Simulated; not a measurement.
CsCaF3 (Pm-3m), a vibration from a frozen displacement

These are results of DFT PBE, scalar-relativistic, plane waves, PAW, not measurements. Settings: plane waves to 420 eV, k-mesh 6×6×6 (Γ-centred), Gaussian smearing 0.05 eV. Spin–orbit coupling is left out, which matters for the heavy elements here. No spin polarisation. Energies are free energies at this smearing, counted from the undisturbed cell; pressure is positive in compression.

Reference structure (as given, not relaxed at this level; it stands at 2.0 GPa, and it needn't be the usual structure):

```xyz
5
Lattice="4.5205 0.0000 0.0000 0.0000 4.5205 0.0000 0.0000 0.0000 4.5205" Properties=species:S:1:pos:R:3 pbc="T T T"
Cs    0.0000    0.0000    0.0000
Ca    2.2603    2.2603    2.2603
F     0.0000    2.2603    2.2603
F     2.2603    0.0000    2.2603
F     2.2603    2.2603    0.0000
```

Every Cs atom is moved by x along the Cartesian unit vector (0.707, 0.707, 0.000); the cell and all other atoms stay fixed. The cell's volume is 92.38 Å³; the moved atoms weigh 132.905 u together and the others 97.073 u. Some rows repeat others by symmetry and weren't run.

| x (Å) | ΔE (meV/cell) | total force on the moved atoms along the move (eV/Å) | pressure (GPa) |
| --- | --- | --- | --- |
| -0.3000 | 86.34 | 0.6139 | 2.6148 |
| -0.2625 | 65.09 | 0.5211 | 2.4715 |
| -0.2250 | 47.18 | 0.4350 | 2.3493 |
| -0.1500 | 20.54 | 0.2783 | 2.1647 |
| -0.0750 | 5.07 | 0.1358 | 2.0561 |
| 0.0000 | 0.00 | 0.0000 | 2.0202 |
| 0.0750 | 5.07 | -0.1358 | 2.0561 |
| 0.1500 | 20.54 | -0.2783 | 2.1647 |
| 0.2250 | 47.18 | -0.4350 | 2.3493 |
| 0.2625 | 65.09 | -0.5211 | 2.4715 |
| 0.3000 | 86.34 | -0.6139 | 2.6148 |

Task: What frequency belongs to this motion?

Result: The force constant is k = −dF/dx = 1.810 eV/Å², from the parabola through x = -0.0750, 0 and 0.0750. In every cell the moved atoms swing against the rest, so the mass is μ = m₁m₂/(m₁ + m₂) = 56.099 u, and ν̃ = 521.5 cm⁻¹ × √(|k|/μ) = 94 cm⁻¹, at this cell's pressure of 2.0 GPa. The pattern needn't be a normal mode: ν̃² is then a weighted mean of the squared nonzero frequencies at the zone centre of this cell, taken without macroscopic field, so it lies between the lowest and the highest of them.

Task: How far does the harmonic law reach?

Result: At x = -0.300 Å, kx²/2 = 81.46 meV against the computed 86.34 meV (+6.0 %): the well is still close to harmonic there.

Task: The pressure changes with x². What does that say about the frequency under compression?

Result: With E = k(V)x²/2, k ∝ V^(−2γ) and x scaling with the cell as V^(1/3), P − P0 = −∂E/∂V = (2γ − 2/3) ΔE/V. At x = 0.1500 Å, V(P − P0) = 92.38 × 0.14451 / 160.2 eV = 83.32 meV and ΔE = 20.54 meV, so γ = 1/3 + V(P − P0)/(2ΔE) = 2.36. This is the Grüneisen parameter of the motion under uniform scaling of the cell: shrinking the cell evenly by 1 % in volume raises the frequency by about 2.36 %.

Many cubic perovskites lower their energy by tilts or polar distortions; a scan of this one displacement doesn't rule them out.

Timing: 6 of the runs behind this (PBE single point; inputs of 5 atoms) needed 4.7 to 19 s of wall time each (median 15 s), on one thread (processor not recorded). The program was a development build.
